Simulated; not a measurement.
Simulated powder pattern, Cu Kα, λ = 1.54184 Å (kinematic, ideal powder, no thermal factors, no anomalous dispersion; the 30 strongest lines at most, above 1 %, up to 2θ = 90°):

| 2θ (°) | I/Imax (%) |
|---|---|
| 14.73 | 1.1 |
| 20.99 | 2.6 |
| 25.74 | 100 |
| 29.85 | 1.1 |
| 33.44 | 3.0 |
| 36.66 | 1.9 |
| 42.62 | 50 |
| 42.73 | 25 |
| 50.36 | 15 |
| 50.55 | 31 |
| 57.53 | 1.0 |
| 61.68 | 3.8 |
| 62.02 | 8.2 |
| 63.97 | 1.0 |
| 68.13 | 12 |
| 68.28 | 6.1 |
| 77.94 | 7.6 |
| 78.17 | 16 |
| 83.55 | 3.2 |
| 83.85 | 3.3 |
| 84.00 | 6.9 |

The pattern belongs to a structure relaxed with plane-wave PAW PBE.

### Question
Which of these materials gives this?
A. Mg3SnO, anti-perovskite
B. Ge3N4, P6_3/m (Ge on 6h, N on 2c, N on 6h)
C. Nb3Sn, Fm-3m (Sn on 4a, Nb on 4b, Nb on 8c)
D. SnGe3, P-4m2 (Ge on 2g, Ge on 1a, Sn on 1c)

### Answer
D, SnGe3, P-4m2 (Ge on 2g, Ge on 1a, Sn on 1c)

### Question
Give the lattice parameters.

### Answer
a = 4.233 Å, c = 6.015 Å.

The start of the workflow was typed in or built on a structure type; neither database checked (COD, Materials Project) lists it. Whether it is the stable phase at ambient conditions was not checked. The PBE relaxation kept the symmetry of its start; whether a distortion lowers the energy is not shown. Spin–orbit coupling is left out wherever it is not named.

Potentials: the earlier of the program's two PAW sets.
